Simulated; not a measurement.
La (dhcp (α-La type)), relaxed and computed with several functionals (plane waves, PAW).

| functional | a (Å) | c (Å) | V (Å³/atom) |
|---|---|---|---|
| r²SCAN | 3.775 | 12.063 | 37.22 |
| PBE+D3(BJ) | 3.662 | 11.796 | 34.25 |
| LDA | 3.584 | 11.561 | 32.16 |
| PBEsol | 3.649 | 11.757 | 33.89 |
| PBE | 3.764 | 12.100 | 37.12 |
| r²SCAN+D4 | 3.762 | 11.979 | 36.71 |

All cells were relaxed under the symmetry of their starts (and spin orders); stability against distortions was not tested throughout. Spin–orbit coupling is left out wherever it is not named.

Potentials: the earlier of the program's two PAW sets. The files were generated under PBE; for other functionals the program regenerates the frozen cores, and for LDA and PBEsol the local potential too.

The program is a plane-wave DFT code.
